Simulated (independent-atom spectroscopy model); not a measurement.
## Photoelectron survey of ThSO

Material: ThSO, density 8.8 g/cm³ (from a cell in the Crystallography Open Database). Simulated without chemical shifts from Dirac-Slater cross sections, dipole angular factors and TPP-2M paths; analyser transmission is flat. The TPP-2M gap parameter is set to 0, which shortens the paths if the solid is an insulator. At this photon energy non-dipole terms are ignored and TPP-2M is extrapolated. Listed are full shells bound by more than 14 eV, with kinetic energy above 150 eV and area above 1 % of the strongest (a doublet is listed only if both partners pass the cuts on binding and kinetic energy, and then whole if its stronger partner passes 1 %); Auger lines and the 2s levels of N, O and F are left out, and shallow levels are bands in real solids.

Input settings:

```yaml
task: "xps"
elements: ["Th", "S", "O"]
counts: [1, 1, 1]
density: 8.8   # g/cm^3
photon_energy: 9251.7   # eV
source_analyser_angle: 54.7   # deg
valence_electrons: 16
tpp_gap_parameter: 0.0   # eV
```

Conditions: photon energy 9251.7 eV, 54.7° between source and analyser.

| binding energy (eV) | assignment | relative intensity |
| --- | --- | --- |
| 16.6 | Th 6p3/2 | 1.5 |
| 24.5 | Th 6p1/2 | 0.90 |
| 85.4 | Th 5d5/2 | 5.6 |
| 92.5 | Th 5d3/2 | 4.4 |
| 182.0 | Th 5p3/2 | 8.4 |
| 229.0 | Th 5p1/2 | 4.8 |
| 230.9 | S 2s | 1.8 |
| 290.0 | Th 5s | 4.1 |
| 333.1 | Th 4f7/2 | 5.0 |
| 342.4 | Th 4f5/2 | 4.1 |
| 532.0 | O 1s | 1.6 |
| 675.2 | Th 4d5/2 | 28.8 |
| 712.1 | Th 4d3/2 | 22.4 |
| 966.4 | Th 4p3/2 | 33.8 |
| 1168.0 | Th 4p1/2 | 18.6 |
| 1330.0 | Th 4s | 14.4 |
| 2472.0 | S 1s | 21.6 |
| 3332.0 | Th 3d5/2 | 100.0 |
| 3491.0 | Th 3d3/2 | 76.1 |
| 4046.0 | Th 3p3/2 | 91.4 |
| 4830.0 | Th 3p1/2 | 42.0 |
| 5182.0 | Th 3s | 26.9 |

Q: How do the shares of the listed intensity compare with the atomic fractions?

A: Th: 95.2 % of the intensity, 33.3 % of the atoms; S: 4.5 % of the intensity, 33.3 % of the atoms; O: 0.3 % of the intensity, 33.3 % of the atoms. Subshell cross sections and mean free paths differ from peak to peak.
